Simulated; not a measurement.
NaCl (rock salt, Fm-3m) at seven volumes, PBEsol in a plane-wave PAW code, scaled uniformly. One row is withheld.

```json
[
 {"V (Å³/atom)": "19.998", "P (GPa)": "3.05", "gap on the k-mesh (eV)": "5.39"},
 {"V (Å³/atom)": "20.657", "P (GPa)": "1.85", "gap on the k-mesh (eV)": "5.25"},
 {"V (Å³/atom)": "21.316", "P (GPa)": "?", "gap on the k-mesh (eV)": "?"},
 {"V (Å³/atom)": "21.976", "P (GPa)": "0.00", "gap on the k-mesh (eV)": "5.01"},
 {"V (Å³/atom)": "22.635", "P (GPa)": "-0.71", "gap on the k-mesh (eV)": "4.90"},
 {"V (Å³/atom)": "23.294", "P (GPa)": "-1.31", "gap on the k-mesh (eV)": "4.80"},
 {"V (Å³/atom)": "23.953", "P (GPa)": "-1.82", "gap on the k-mesh (eV)": "4.71"}
]
```

Task: Fit the shown pressures and predict the withheld one.

Result: P = (3/2)B₀(x^(7/2) − x^(5/2))[1 + (3/4)(B′ − 4)(x − 1)] with x = (V₀/V)^(2/3). Least squares on the six rows gives V₀ = 21.976 Å³/atom, B₀ = 25.8 GPa, B′ = 4.72. At V = 21.316, x = 1.0205 and P = 0.85 GPa. The run itself gave 0.85 GPa.

Task: Do the same for the gap.

Result: A parabola in y = ln(V/V₀) gives E_g = 5.01 + (-3.7)y + (3)y² eV; at y = -0.0305 that is 5.13 eV. The run gave 5.13 eV.

The cell was relaxed with PBEsol under the symmetry of its start; phonons on a q-mesh show no instability.

Potentials: the later of the program's two PAW sets.
